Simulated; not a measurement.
AlGaNi6:
```xyz
8
Lattice="3.5336 0.0000 0.0000 0.0000 3.5336 0.0000 0.0000 0.0000 7.0684" Properties=species:S:1:pos:R:3 pbc="T T T"
Al     0.0000     0.0000     0.0000
Ga     0.0000     0.0000     3.5342
Ni     1.7668     1.7668     0.0000
Ni     1.7668     1.7668     3.5342
Ni     1.7668     0.0000     1.7617
Ni     1.7668     0.0000     5.3067
Ni     0.0000     1.7668     1.7617
Ni     0.0000     1.7668     5.3067
```
The run started spin-polarised and ended ferromagnetic.

Relaxed with r²SCAN.

Which orbitals make up the states near the Fermi level in plane-wave PAW r²SCAN?

Within 0.5 eV of the Fermi level: Ni 3d 81 %. Projections are on Löwdin-orthogonalised atomic valence shells; empty p or d shells of many metals are not among them.

Tabulate the density of states.

States/eV per cell of 8 atoms, in 0.25 eV bins, energy from the Fermi level.

```
E (eV)  total  Ni 3d  Ni 4s  Ga 4p
------  -----  -----  -----  -----
-7.85    1.05   0.11   0.26   0.08
-7.60    1.06   0.14   0.23   0.08
-7.35    1.21   0.20   0.24   0.09
-7.10    1.18   0.19   0.27   0.12
-6.85    1.13   0.21   0.26   0.14
-6.60    1.47   0.32   0.32   0.21
-6.35    1.45   0.35   0.35   0.24
-6.10    1.37   0.28   0.39   0.28
-5.85    1.48   0.32   0.43   0.31
-5.60    2.13   0.55   0.55   0.43
-5.35    2.88   0.95   0.65   0.52
-5.10    3.26   1.34   0.63   0.46
-4.85    3.79   2.03   0.55   0.43
-4.60    4.12   2.33   0.55   0.48
-4.35    3.92   2.43   0.46   0.41
-4.10    5.12   3.82   0.47   0.34
-3.85    5.63   4.63   0.46   0.20
-3.60   15.67  12.94   1.23   0.59
-3.35   14.36  12.17   0.44   0.76
-3.10   11.54   9.97   0.22   0.54
-2.85   11.16   9.70   0.27   0.43
-2.60   16.93  15.63   0.27   0.31
-2.35   12.46  11.65   0.20   0.13
-2.10   10.40   9.63   0.15   0.13
-1.85   14.06  13.21   0.16   0.17
-1.60   16.01  15.21   0.21   0.14
-1.35   23.55  22.82   0.25   0.11
-1.10   20.51  19.49   0.54   0.10
-0.85   22.22  20.91   0.45   0.15
-0.60   13.80  12.40   0.38   0.12
-0.35    5.79   4.56   0.32   0.12
-0.10    3.94   3.03   0.19   0.13
0.15     5.48   4.70   0.11   0.17
0.40     3.86   3.16   0.07   0.21
0.65     2.08   1.32   0.14   0.27
0.90     2.46   1.37   0.19   0.38
1.15     3.17   1.74   0.25   0.50
1.40     3.56   1.84   0.31   0.58
1.65     2.81   1.22   0.28   0.53
1.90     2.48   0.95   0.27   0.50
2.15     2.10   0.72   0.25   0.45
2.40     1.74   0.54   0.20   0.39
2.65     1.55   0.43   0.17   0.33
2.90     1.54   0.39   0.17   0.30
3.15     1.64   0.38   0.19   0.30
3.40     1.58   0.36   0.18   0.27
3.65     1.73   0.38   0.21   0.26
3.90     1.66   0.34   0.22   0.26
4.15     1.40   0.26   0.22   0.24
4.40     1.46   0.26   0.37   0.23
4.65     1.90   0.32   0.62   0.26
```

Space group P4/mmm. The first step of the workflow began from a Materials Project structure, measured or hypothetical; the Crystallography Open Database copy checked does not list it. With Al and Ga taken as one species the cell has the higher symmetry Pm-3m, so it may be an ordered model of a mixed-site phase. Its standing as an ambient phase is unchecked. The cell was relaxed with r²SCAN under the symmetry of its start; its stability against distortions is not shown here. Magnetic state: ferromagnetic, the only order run, not a proven ground state. Other orbital occupations within this spin state were not tried. For itinerant 3d metals, meta-GGAs of the SCAN family and hybrids are commonly reported to give too large moments. Spin–orbit coupling is left out wherever it is not named.

Potentials: the earlier of the program's two PAW sets. The files were generated under PBE; for other functionals the program regenerates the frozen cores, and for LDA and PBEsol the local potential too.
